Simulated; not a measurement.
V:
```yaml
crystal:
  lattice:
    - [-1.47915, 1.47915, 1.47915]
    - [1.47915, -1.47915, 1.47915]
    - [1.47915, 1.47915, -1.47915]
  atoms:
    - { symbol: V, position: [0.00000, 0.00000, 0.00000] }
```

Relaxed with PBEsol. Special points in fractions of this cell's reciprocal vectors: Γ (0.000, 0.000, 0.000); H (0.500, -0.500, 0.500); N (0.000, 0.000, 0.500); P (0.250, 0.250, 0.250).

Q: List the band energies nearest the Fermi level at these points for the unnamed program at the PBEsol level (PAW).

A: In eV from the Fermi level; about four levels below and three above (degenerate sets whole), none deeper than 8.9 eV; … stands for higher levels left out; points with the same levels are listed once.

```tsv
k	below	above
Γ	-6.69	0.42 0.42 0.42
H	-3.20 -3.20	…
N	-3.33 -1.21	1.79 2.55 …
P	-1.16 -1.16 -1.16	…
```

Space group Im-3m (bcc (W type)). The cell was relaxed with PBEsol under the symmetry of its start. The workflow began spin-polarised and lost its moments. The volume moved by 22 % from the start of the relaxation.

Potentials: the earlier of the program's two PAW sets. The files were generated under PBE; for other functionals the program regenerates the frozen cores, and for LDA and PBEsol the local potential too.
